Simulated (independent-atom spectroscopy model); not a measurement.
# Angle-resolved photoemission from 0.6 nm CeO₂ on SrTiO₃

Simulated: angle-resolved photoelectron peak ratio of a uniform film on a substrate, with effective attenuation lengths from TPP-2M inelastic mean free paths (nominal band gaps) corrected for elastic scattering by the single-scattering albedo, Dirac-Hartree-Slater cross sections, magic-angle geometry in the dipole approximation. Angles are from the surface normal. Film CeO₂ (6.91 g/cm³) on SrTiO₃ (5.12 g/cm³), photon energy 1486.7 eV, peaks Ce 3d5/2 (film) and Ti 2p3/2 (substrate).

Attenuation lengths: 0.966 nm for the film peak in the film, 1.48 nm for the substrate peak in the film and 1.69 nm in the substrate.

The ratio is R = R∞·[1 − exp(−d/(L_f cos θ))]/exp(−d/(L_s cos θ)), with L_f and L_s the first two lengths and R∞ = 4.800 the ratio of the bulk signals, which holds the third.

```
emission angle (°)  film/substrate ratio
                 0                  3.33
                10                  3.39
                20                  3.57
                30                  3.92
                40                  4.52
                45                  4.97
                50                  5.58
                55                  6.43
```
